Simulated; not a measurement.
The relaxed structure here is a generated cell of Co: the first start was made by a random draw of sites in a space group, and the end was not matched to a known phase here, so it may be hypothetical. Known forms of Co include space group No. 194.

One stationary structure of Co. Space group P6/mmm (No. 191), AFLOW prototype A_hP1_191_a (A_f, as in Sn). Computed with r2SCAN (plane waves to 500 eV, PAW, scalar-relativistic).

```cif
data_Co
_chemical_formula_sum 'Co1'
_space_group_name_H-M_alt 'P6/mmm'
_space_group_IT_number 191
_space_group_name_Hall '-P 6 2'
_cell_length_a 2.43262
_cell_length_b 2.43262
_cell_length_c 2.31921
_cell_angle_alpha 90.000
_cell_angle_beta 90.000
_cell_angle_gamma 120.000
loop_
_atom_site_label
_atom_site_type_symbol
_atom_site_symmetry_multiplicity
_atom_site_Wyckoff_symbol
_atom_site_fract_x
_atom_site_fract_y
_atom_site_fract_z
_atom_site_occupancy
Co1 Co 1 a 0.00000 0.00000 0.00000 1
```

```json
{
  "volume_per_atom": "11.89 Å³",
  "band_gap": "zero (metallic)",
  "Density of states at the Fermi level": "about 1.2 states/eV/atom (0.05 eV Fermi–Dirac broadening, 22×22×20 k-mesh)",
  "magnetic_moment": "net 1.97 μB/atom, ferromagnetic",
  "shortest_distances": "Co–Co 2.32 Å",
  "k-mesh": "22×22×20"
}
```

Spin state reached: ferromagnetic (net 1.97 μB/atom), from parallel starting moments; other spin orders were not run from this start. r2SCAN tends to overstate moments in metals.

The run could not lose the symmetry of its start, so the end can be a saddle point.
